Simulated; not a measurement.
Data:

NiRuN$_{2}$:
```yaml
crystal:
  lattice:
    - [1.40802, 0.81292, 6.10650]
    - [-1.40802, 0.81292, 6.10650]
    - [0.00000, -1.62584, 6.10650]
  atoms:
    - { symbol: Ru, position: [0.50000, 0.50000, 0.50000] }
    - { symbol: Ni, position: [0.00000, 0.00000, 0.00000] }
    - { symbol: N, position: [0.90224, 0.90224, 0.90224] }
    - { symbol: N, position: [0.09776, 0.09776, 0.09776] }
```

This is the PBE-relaxed structure.

Question: All from PBE (plane waves, PAW), unless another level is named. Estimate the electronic character.

Answer: metallic (no gap).

Question: Next, the density of states at the Fermi level?

Answer: 1.1 states/eV per atom (mean over ±0.08 eV).

Question: What about the formation energy from the elements (no fitted shifts)?

Answer: 51 kJ/mol of atoms.

Space group R-3m. The start of the workflow was typed in or built on a structure type; neither database checked (COD, Materials Project) lists it. Its standing as an ambient phase is unchecked. Symmetry was held in the PBE relaxation; whether a distortion lowers the energy is not shown. The workflow began spin-polarised and lost its moments. Its formation energy is positive at this level, so the cell may be metastable or incomplete. The references are the lowest solids computed at this level, not always the standard phases (solids in place of the gases). Scalar-relativistic: spin–orbit coupling is off unless named, which matters more the heavier the elements.

Potentials: the earlier of the program's two PAW sets.
